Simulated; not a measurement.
MoSe₂:
```
CELL_PARAMETERS angstrom
      3.28783     0.00000     0.00000
     -1.64392     2.84734     0.00000
      0.00000     0.00000     7.30819
ATOMIC_POSITIONS crystal
  Mo 0.00000 0.00000 0.00000
  Se 0.33333 0.66667 0.23525
  Se 0.66667 0.33333 0.76475
```

Relaxed with PBE. Special points in fractions of this cell's reciprocal vectors: Γ (0.000, 0.000, 0.000); M (0.500, 0.000, 0.000); K (0.333, 0.333, 0.000); A (0.000, 0.000, 0.500); L (0.500, 0.000, 0.500); H (0.333, 0.333, 0.500).

**Question.** List the band energies nearest the Fermi level at these points for PBE in a plane-wave PAW code.

**Answer.** In eV from the Fermi level; about four levels below and three above (degenerate sets whole), none deeper than 8.9 eV; points with the same levels are listed once.

```tsv
k	below	above
Γ	-2.41 -1.54 -0.80 -0.80	0.47 0.47 3.17 3.17
M	-3.45 -2.94 -2.06 -1.21	0.95 1.38 3.16
K	-5.31 -5.31 -3.74 -3.70 -3.70	0.39 0.39 0.79
A	-3.11 -3.11 -0.92 -0.80 -0.80	0.44 0.44 3.22 3.22
L	-3.47 -2.54 -2.23 -1.14	0.95 1.46 3.02
H	-5.26 -3.88 -3.69 -3.69	0.15 0.15 0.81
```

Space group P-3m1 (CdI2 type). A made-up cell: these elements were put on the sites of a structure type; the Crystallography Open Database copy checked does not list it. It is not the phase usual at ambient conditions (space group No. 194). The PBE relaxation kept the symmetry of its start; its stability against distortions is not shown here. The run is not spin-polarised. A crystal of weakly bound layers computed without a dispersion correction: the cell and the soft elastic constants depend strongly on that. Spin–orbit coupling is left out wherever it is not named.

Potentials: the later of the program's two PAW sets.
